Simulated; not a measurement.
Is this RbSbO3 structure stable?

It was reached by relaxing an invented guess, and it needn't be the stable form of this composition.

All numbers below come from an electronic-structure code, DFT PBE, scalar-relativistic, plane waves, PAW. Settings of the last relaxation (5-atom cell): 420 eV, 10×10×6 k points, Gaussian smearing of 0.10 eV, no spin polarisation.

```yaml
crystal:
  lattice:
    - [3.78391, 0.00000, 0.00000]
    - [0.00000, 3.78391, 0.00000]
    - [0.00000, 0.00000, 6.16593]
  atoms:
    - { symbol: Rb, position: [0.50000, 0.50000, 0.53271] }
    - { symbol: Sb, position: [0.00000, 0.00000, 0.03879] }
    - { symbol: O, position: [0.50000, 0.00000, 0.15071] }
    - { symbol: O, position: [0.00000, 0.50000, 0.15071] }
    - { symbol: O, position: [0.00000, 0.00000, 0.73529] }
```

The zero of energy is the elements' standard structures at the same level (O₂ as a molecule); no fitted shifts are applied.

**Question.** These tests were run: energy against the elements; random kick, then relaxation without symmetry; phonons on a 2×2×1 q mesh; elastic tensor. What do they show?

**Answer.**

```tsv
test	result
energy against the elements	−1.37 eV/atom
random kick, then relaxation without symmetry	returns
phonons on a 2×2×1 q mesh	imaginary modes down to 181i cm⁻¹
elastic tensor	least eigenvalue 24 GPa
```

It fails one test: phonons on a 2×2×1 q mesh. So it isn't even a local minimum.

Spin–orbit coupling, which can matter for Sb, is left out. The kick test ran on a coarse mesh. The run for the phonons used a 10×10×6 k mesh and Fermi–Dirac smearing of 0.15 eV. The run for the elastic tensor used a 10×10×6 k mesh and Fermi–Dirac smearing of 0.15 eV.

Wall times, where recorded: PBE single point (5 atoms), 2.1 s; PBE cell relaxation (5 atoms), 20 s; PBE phonon run, 8.5 min; PBE elastic-constant run (5 atoms), 14 min. They ran on one thread of Intel Xeon 6975P-C (Granite Rapids). Launch command: `dft run input.yaml --threads 1 --pin off --max-ram 3072MiB --backend cpu --events-out ev --progress --plain --runs-dir out`. Each time covers all that its run computed. The hosts were shared, so the times are rough. The program was a development build.
